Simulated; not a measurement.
**Question.** Each is relaxed and computed with r²SCAN (plane waves, PAW). Which is the only one with a gap?
A. SiGe, CsCl type
B. TiC, CsCl type
C. NbP, CsCl type
D. NaCl, CsCl type

**Answer.** D, NaCl, CsCl type. NaCl: gap 4.91 eV (indirect); SiGe: metal; TiC: metal; NbP: metal. Constructed cells (a structure type filled with these elements, in neither database checked): SiGe, CsCl type; TiC, CsCl type; NbP, CsCl type. Not the usual ambient phase: NaCl, CsCl type; TiC, CsCl type. Unstable at this level: SiGe, CsCl type; TiC, CsCl type. All cells were relaxed under the symmetry of their starts (and spin orders); stability against distortions was not tested throughout. Rows with no word on spin ran without spin polarisation. Scalar-relativistic: spin–orbit coupling is off unless named, which matters more the heavier the elements.

Potentials: the earlier of the program's two PAW sets. The files were generated under PBE; for other functionals the program regenerates the frozen cores, and for LDA and PBEsol the local potential too.
